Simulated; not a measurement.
### Question
Al2HgSe4 in space group I-4 (No. 82; Al on 2d, Al on 2b, Hg on 2a, Se on 8g) is relaxed with PBEsol in a plane-wave PAW code. What lattice parameters of the conventional cell result?

### Answer
a = 5.730 Å, c = 10.775 Å.

### Question
Give the free coordinates with the occupied sites.

### Answer
In one choice of origin and axes:

```
atom  site  symmetry       x       y       z
----  ----  --------  ------  ------  ------
Al      2d      -4..  0.5000  0.0000  0.2500
Al      2b      -4..  0.0000  0.0000  0.5000
Hg      2a      -4..  0.0000  0.0000  0.0000
Se      8g         1  0.2608  0.2772  0.1401
```

### Question
Is it a metal or does it have a gap at this level?

### Answer
A gap of 1.47 eV, direct.

The first step of the workflow began from a Materials Project structure, measured or hypothetical; the Crystallography Open Database files this formula in space group No. 82, but the cells were not matched. Its standing as an ambient phase is unchecked. The PBEsol relaxation kept the symmetry of its start; whether a distortion lowers the energy is not shown. Scalar-relativistic: spin–orbit coupling is off unless named, which matters more the heavier the elements.

Potentials: the later of the program's two PAW sets.
